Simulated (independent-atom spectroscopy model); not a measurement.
**X-ray fluorescence of TaN**

Material: TaN, density 14.3 g/cm³ (nominal value). Calculated with the Sherman equation for a thick sample under monochromatic light: primary fluorescence only, ideal detector. Only a fixed set of main lines is modelled (Kα, Kβ; from Sc Lℓ, Lη, Lα, Lβ1-4,6,15, Lγ1-3; from Gd Mα and Mβ, which are rough), and Siegbahn partners within 80 eV are merged at their weighted mean. Lines under 1 keV or 0.3 % are left out.

Conditions: 12 keV photons, incidence 90°, take-off 30° from the surface.

```csv
energy (keV),assignment,relative intensity,depth (μm)
1.709,"Ta Mα1,2",3.4,0.28
1.766,Ta Mβ,0.69,0.16
7.173,Ta Lℓ,3.8,1.1
8.140,"Ta Lα1,2",100.0,1.4
8.428,Ta Lη,1.7,1.4
9.213,Ta Lβ4,8.4,1.6
9.316,Ta Lβ6,1.3,1.6
9.343,Ta Lβ1,72.0,1.6
9.488,Ta Lβ3,11.1,1.7
9.651,"Ta Lβ2,15",21.9,1.7
10.895,Ta Lγ1,9.8,1.2
11.251,"Ta Lγ2,3",3.1,1.1
```

The depth is the 1/e sampling depth of each line in this geometry.

No peak is listed for N: its lines are not excited, lie outside the range or fall under the cut.
